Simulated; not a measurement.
A generated cell, not matched to a known phase here, of CsVI3: I4mm (No. 107), tI10; a = 5.568 Å, b = 5.568 Å, c = 14.027 Å, α = 90.00°, β = 90.00°, γ = 90.00°; Cs 2a (0.000, 0.000, 0.595); I 4b (0.000, 0.500, 0.301); I 2a (0.000, 0.000, 0.062); V 2a (0.000, 0.000, 0.255). Calculation: r2SCAN (plane waves to 500 eV, PAW, scalar-relativistic). Element references, the lowest calculated here: V (Im-3m), Cs (Im-3m), I (Cmce).

Total energies (eV/atom, σ → 0; comparable only within this code, potentials and settings):

| phase | E (eV/atom) |
|---|---|
| CsVI3 (I4mm) | -6238.496 |
| V (Im-3m) | -2917.065 |
| Cs (Im-3m) | -5685.926 |
| I (Cmce) | -7528.023 |
| CsI (Pm-3m) | -6608.754 |

Problem. What is the formation energy of this I4mm form of CsVI3 from the elements?

Solution. E_f = -6238.496 − [1 × (-5685.926) + 1 × (-2917.065) + 3 × (-7528.023)] / 5 = -1.08 eV/atom (-5.4 eV per formula unit).

A lower structure of this composition may exist.

Static energies, no anion corrections, no zero-point energy. Values are rounded to 0.01 eV/atom. Not shown to be the ambient phase of their composition (a lower form may be missing, and a cell relaxed within its start's symmetry can be a saddle point): CsVI3 (I4mm). Spin-orbit coupling is missing from these energies, which matters for elements this heavy. Spin states reached: ferromagnetic, non-magnetic; non-magnetic ones ran without spin or lost their moments; spin orders were not searched systematically.
